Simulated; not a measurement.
Method: PBEsol, no spin polarisation; PAW, plane waves to 420 eV, 3×3×4 (shifted by 0.5, 0.5, 0.5 steps) mesh, fermi-dirac occupations (width 0.1 eV), atoms fixed.

Computed maps in the lattice plane spanned by b (left to right, 8.23 Å, 25 points from zero) and c (bottom to top, 4.40 Å, 13 points from zero), 89° apart, at height 0.995 along a. The fields are smooth PAW ones with compensation charges, not the true ones near nuclei.

Valence density. Digits on a logarithmic scale: 0 up to 0.03 e/Å³, each further digit a factor of 1.6, 9 from 1.3 e/Å³ up:
```
9979974100002344322357778
8947974100013567653234557
8999863101135799874211235
6888642223446898986310024
4555422356667980897410002
1232113578988899996410001
1000013689999888875322222
3100013698089766653334554
5310003589899754322357887
7432112468997531112479999
8654321246765420002589379
8777642123443200002589889
9999863100111111112579999
```

**Question.** The cell is Cl. Which atoms lie within 0.2 Å of this plane, and where (fractions of b and c)?

**Answer.** Cl at (0.89, 0.13), Cl at (0.60, 0.63), Cl at (0.09, 0.87), Cl at (0.40, 0.38). The whole cell:
```yaml
crystal:
  lattice:
    - [-6.45642, -0.15764, 0.03709]
    - [-0.20867, -8.22185, 0.10450]
    - [-0.02663, -0.05668, 4.40095]
  atoms:
    - { symbol: Cl, position: [0.99535, 0.89491, 0.12700] }
    - { symbol: Cl, position: [0.48153, 0.89413, 0.62643] }
    - { symbol: Cl, position: [0.98626, 0.60304, 0.62595] }
    - { symbol: Cl, position: [0.53505, 0.59161, 0.18553] }
    - { symbol: Cl, position: [0.99869, 0.08713, 0.87264] }
    - { symbol: Cl, position: [0.49955, 0.12599, 0.36948] }
    - { symbol: Cl, position: [0.00319, 0.40254, 0.37736] }
    - { symbol: Cl, position: [0.51056, 0.41765, 0.87170] }
```

Origin: a known structure type with other elements, at an estimated volume, so it need not be a known compound. Caveats: atoms or cell far from equilibrium.

The run behind this (8 atoms in its input) took 84 s (wall time) on one thread (processor not recorded). The program was a development build.
